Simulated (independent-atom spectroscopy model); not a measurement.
Calculated for a thin film: kinematic factor at the mean atomic weight, Rutherford cross section in the laboratory frame with L'Ecuyer screening, area = atoms × cross section. Energy loss, isotope splitting and nuclear resonances are left out, resolution is ideal, and atoms about as light as the ion give no peak. Conditions: 2 MeV ⁴He ions, scattering angle 120°.

**Question.** Which composition gives this spectrum?

| energy (keV) | relative intensity |
| --- | --- |
| 1300 | 6.4 |
| 1780 | 100.0 |
| 1834 | 53.4 |

In this model the signal per atom, relative to the largest, is 0.0595 for the peak at 1300, 0.625 for the peak at 1780, 1.00 for the peak at 1834.

A. LaSi₂Rh₃
B. LaSiRh
C. LaSi₂Rh₂
D. LaSi₃Rh

**Answer.** A. Assignments: 1300 Si, 1780 Rh, 1834 La. Intensity over signal per atom gives Si 6.4/0.0595 ≈ 110, Rh 100.0/0.625 ≈ 160, La 53.4/1.00 ≈ 53, in the ratio 2 : 3 : 1.
